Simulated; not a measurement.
Input for the program (plane-wave DFT, PAW):

```yaml
crystal:
  lattice:
    - [3.111935, 0.0, 0.0]
    - [0.0, 3.111935, 0.0]
    - [0.0, 0.0, 4.197765]
  atoms:
    - { symbol: Zr, position: [0.5, 0.5, 0.5] }
    - { symbol: Ti, position: [0.0, 0.0, 0.0214399806] }
basis:
  ecutwfc: 420
kpoints:
  mp_grid: { grid: [12, 12, 10] }
hamiltonian:
  xc: pbe
scf:
  occupations: { method: gaussian, width: 0.1 }
output:
  forces: true
  stress: true
  eigenvalues: true
```

Run as
```bash
dft run input.yaml --threads 1 --pin off --max-ram 1331MiB --backend cpu --events-out ev --progress --plain --runs-dir out
```

Method: DFT PBE, scalar-relativistic, plane waves, PAW.

From the run's log, abridged (final results; tables in files aren't shown):

```
SCF 1 converged in 6 iterations: F = -6683.319797 eV  dr2 = 4.50e-8
SCF converged after 6 iterations
Free energy (F): -6683.319797 eV
Harris-Foulkes:  -6683.319797 eV  (|F-HF|=2.36e-8)
Internal energy: -6683.302597 eV  (E = F + TS)
E sigma→0 (E₀):  -6683.311197 eV
Entropy (-TS):   -0.017200 eV (-8.600 meV/atom)
Fermi energy:    13.609234 eV
--- Per-component energies (eV) ---
  E_band       = -253.263555
  E_kinetic    = 605.257936
  E_local      = -1464.728883  (includes V_loc(G=0)·N_el)
  E_nonlocal   = 89.037618
  E_hartree    = 540.591995
  E_xc         = -258.898038
  E_vxc        = -312.572411  (∫ρ·V_xc dr)
  E_paw        = -4001.750565  (= ΣΔE_a)
  E_vpaw       = -251.439123  (= ΣTr[D̂ρ^β])
  E_aug_tail   = 0.000151  (compensation charges beyond the density's cutoff)
  E_ewald      = -2192.812812
  E_smearing   = -0.017200  (= −TS)
--- Forces (eV/Å), atoms counted from 1 ---
  atom   1  Zr     0.00000000     0.00000000     0.44777298
  atom   2  Ti     0.00000000     0.00000000    -0.44780161
--- Stress (GPa, compression-positive) ---
        0.042731       0.000000       0.000000
        0.000000       0.042731       0.000000
        0.000000       0.000000       0.479075
  P = ⅓ Tr σ = 0.1882 GPa (1.882 kbar)
--- Band table (eV; the first three rows and the last of 168) ---
  k-point 0: bands = ["-43.2078", "-34.7630", "-19.5012", "-19.3620", "-19.3620", "-12.8096", "-12.4915", "-12.4915", "7.8567", "10.8488", "11.5444", "14.3312", "14.3312", "14.7671", "15.7727", "16.3749"]
  k-point 1: bands = ["-43.2077", "-34.7631", "-19.5003", "-19.3618", "-19.3618", "-12.8162", "-12.4920", "-12.4920", "7.9723", "10.8871", "11.6002", "14.3785", "14.3785", "14.6569", "15.7893", "16.1777"]
  k-point 2: bands = ["-43.2075", "-34.7633", "-19.4980", "-19.3613", "-19.3613", "-12.8335", "-12.4931", "-12.4931", "8.3087", "10.9676", "11.7648", "14.3548", "14.5180", "14.5180", "15.6473", "15.8341"]
  k-point 167: bands = ["-43.1712", "-34.6288", "-19.5263", "-19.5263", "-19.4557", "-13.0879", "-13.0879", "-12.7130", "11.5078", "12.6064", "12.7611", "12.7611", "13.5058", "13.5058", "15.2562", "16.6863"]
```

The calculation finished and met its thresholds.

Run time: the PBE single point behind this (2 atoms in its input) took 19 s of wall time on one thread (processor not recorded). The program was a development build.
